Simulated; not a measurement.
Ta2BN:
```
Ta2BN
1.0
    1.58013     0.91229     5.18288
   -1.58013     0.91229     5.18288
    0.00000    -1.82457     5.18288
Ta N B
2 1 1
Cartesian
  0.00000   0.00000  11.62450
  0.00000   0.00000   3.92414
  0.00000   0.00000   7.77432
  0.00000   0.00000   0.00000
```

Relaxed with PBEsol. Special points in fractions of this cell's reciprocal vectors: Γ (0.000, 0.000, 0.000); T (0.500, 0.500, 0.500); H2 (0.813, 0.187, 0.500); H0 (0.500, -0.187, 0.187); L (0.500, 0.000, 0.000); S0 (0.344, -0.344, 0.000); S2 (0.656, 0.000, 0.344); F (0.500, 0.000, 0.500).

Q: List the band energies nearest the Fermi level at these points for PBEsol in a plane-wave PAW code.

A: In eV from the Fermi level; about four levels below and three above (degenerate sets whole), none deeper than 8.9 eV; points with the same levels are listed once.

| k | below | above |
|---|---|---|
| Γ | -1.17 -1.17 -1.11 -0.47 -0.47 | 0.80 0.80 2.98 2.98 |
| T | -5.16 -5.16 -4.85 -2.92 -2.92 | 0.24 0.24 0.44 |
| H2 | -5.79 -4.36 -4.35 -3.20 | 0.09 0.91 2.53 |
| L | -5.33 -3.89 -2.66 -1.27 | 0.43 3.33 3.37 |
| S0 | -5.82 -4.48 -4.24 -3.24 | 0.14 1.62 1.67 |
| F | -4.36 -3.81 -1.81 -1.35 | 2.73 2.86 2.91 |

Space group R-3m. The start of the workflow was typed in or built on a structure type; neither database checked (COD, Materials Project) lists it. Whether it is the stable phase at ambient conditions was not checked. The PBEsol relaxation kept the symmetry of its start; its stability against distortions is not shown here. No spin polarisation was allowed. Spin–orbit coupling is left out wherever it is not named.

Potentials: the earlier of the program's two PAW sets. The files were generated under PBE; for other functionals the program regenerates the frozen cores, and for LDA and PBEsol the local potential too.
